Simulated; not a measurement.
According to DFT-LDA with PAW potentials, Be in the bcc (W type) structure (Im-3m) relaxes to a = 2.461 Å.

Electronic character: metallic (no gap).

The bulk modulus is 1330 kbar. The relaxed-ion elastic constants in GPa are C11 = 187, C12 = 106, C44 = 227. The elastic constants imply a Debye temperature near 1280 K.

The first step of the workflow began from a Materials Project structure, measured or hypothetical; the Crystallography Open Database copy checked does not list it. It is not the phase usual at ambient conditions (space group No. 194). The cell was relaxed with LDA under the symmetry of its start; its stability against distortions is not shown here. As this level gives no gap, shear constants depend on the k-mesh and smearing (Fermi–Dirac, 0.1 eV here).

Potentials: the later of the program's two PAW sets.
